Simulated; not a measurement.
## Which starts lead to the lowest Be₂ZnTe₄S cell?

These are results of an electronic-structure code, DFT PBE, scalar-relativistic, plane waves, PAW, not measurements. The screen uses 420 eV, coarse Γ-centred meshes (up to 0.6 Å⁻¹ on the start cell), Gaussian smearing of 0.2 eV, tolerances of 0.08 eV/Å and 0.8 GPa and 16 steps at most, with the symmetry of each start kept. No spin polarisation. Energies are free energies per atom, good to about 0.1 eV/atom between metallic cells, end volumes are rough, and groups of ends are read at 0.1 Å.

The candidates are structure types from databases with the species swapped, cells proposed by chemical analogy and random cells on Wyckoff sites, with guessed sizes.

```tsv
#	made from	sites	V start (Å³/atom)
1	CeAl4Si2Ir cell (P4/mmm)	Be 2h; Zn 1b; Te 4i; S 1a	25.0
2	CdCu2GeSe4 cell (I-42m)	Be 4d; Zn 2a; Te 8i; S 2b	24.0
3	Li2CaGeO4 cell (I-42m)	Be 4d; Zn 2b; Te 8i; S 2a	20.4
4	proposed by analogy (I-42m)	Be 4d; Zn 2a; Te 8i; S 2b	22.7
5	random sites (I4/m)	Be 4e; Zn 2b; Te 8h; S 2a	27.5
6	proposed by analogy (P-4m2)	Be 2g; Zn 1d; Te 2f, 2g; S 1a	22.7
7	FeCu2SnS4 cell (P-42m)	Be 2f; Zn 1d; Te 4n; S 1a	24.1
8	random sites (I4/mmm)	Be 4c; Zn 2a; Te 8g; S 2b	26.3
9	proposed by analogy (I-4)	Be 2d, 2a; Zn 2c; Te 8g; S 2b	22.7
10	random sites (P4/mmm)	Be 1c, 1b; Zn 1a; Te 4l; S 1d	27.1
11	random sites (R-3m)	Be 6c; Zn 3b; Te 6c, 6c; S 3a	28.8
12	proposed by analogy (P-42m)	Be 2f; Zn 1a; Te 4n; S 1d	22.7
13	TlIn2GaSe4 cell (I222)	Be 2d, 2b; Zn 2c; Te 8k; S 2a	25.2
14	random sites (I4/mmm)	Be 4e; Zn 2a; Te 8f; S 2b	23.8
15	proposed by analogy (Pmm2)	Be 1d, 1a; Zn 1a; Te 1c, 1b, 1c, 1d; S 1b	22.7
16	random sites (P-6m2)	Be 2h; Zn 1b; Te 1f, 3k; S 1c	27.0
17	random sites (I4/mmm)	Be 4c; Zn 2b; Te 4d, 4e; S 2a	24.0
18	random sites (P-6m2)	Be 1e, 1d; Zn 1a; Te 1b, 3j; S 1f	27.2
19	Li2CoNiO4 cell (C2/m)	Be 4i; Zn 2a; Te 4i, 4i; S 2d	21.7
20	HoBi2BrO4 cell (P4/mmm)	Be 2h; Zn 1a; Te 4i; S 1b	20.8
21	AlCr4GaC2 cell (P-6m2)	Be 2g; Zn 1e; Te 2i, 2h; S 1d	20.0
```

**Question.** What does the screen give?

**Answer.** The lowest end has space group Pmm2 (No. 25) and 25.4 Å³/atom; only candidate 15 reaches it. The lowest start before relaxing, candidate 15, is that one.

| # | E start (eV/atom) | E end (eV/atom) | end group | V end (Å³/atom) | finished | same end as |
| --- | --- | --- | --- | --- | --- | --- |
| 15 | 0.24 | 0.00 | Pmm2 | 25.4 | yes | - |
| 6 | 0.47 | 0.13 | P-4m2 | 26.3 | yes | - |
| 9 | 0.58 | 0.17 | I-4 | 26.7 | yes | - |
| 12 | 0.48 | 0.18 | P-42m | 26.9 | yes | - |
| 7 | 0.32 | 0.18 | P-42m | 27.3 | yes | 12 |
| 4 | 0.52 | 0.20 | I-42m | 26.8 | yes | - |
| 2 | 0.55 | 0.21 | I-42m | 26.8 | yes | 4 |
| 3 | 1.36 | 0.22 | I-42m | 26.9 | stopped early | 4 |
| 13 | 0.84 | 0.27 | I222 | 26.5 | stopped early | - |
| 19 | 0.56 | 0.34 | C2/m | 21.7 | yes | - |
| 21 | 0.69 | 0.38 | P-6m2 | 21.4 | yes | - |
| 8 | 3.50 | 0.39 | I4/mmm | 21.9 | stopped early | - |
| 16 | 5.48 | 0.39 | P-6m2 | 44.6 | yes | - |
| 14 | 1.19 | 0.53 | I4/mmm | 30.6 | yes | - |
| 20 | 1.75 | 0.55 | P4/mmm | 21.2 | stopped early | - |
| 1 | 1.01 | 0.57 | P4/mmm | 21.9 | yes | - |
| 11 | 8.24 | 0.57 | R-3m | 23.1 | stopped early | - |
| 5 | 1.76 | 0.62 | I4/m | 30.4 | yes | - |
| 10 | 5.54 | 0.74 | P4/mmm | 33.6 | yes | - |
| 18 | 2.28 | 0.78 | P-6m2 | 27.0 | yes | - |
| 17 | 3.25 | 0.79 | I4/mmm | 25.9 | yes | - |

Energies count from the lowest end; groups are read at 0.1 Å. Cells stopped early, at the step cap or the time limit, are upper bounds. Ends are matched loosely, so a merged end can be a slightly distorted copy, and ends listed apart can be strained forms of one structure.

Spin–orbit coupling, which can matter for Te, is left out. The runs shown took about 70 CPU minutes on Intel(R) Xeon(R) Processor @ 2.50GHz (Skylake/Cascade Lake), a shared host. Some candidate types were left out of the draw beforehand, so a known form may be missing.
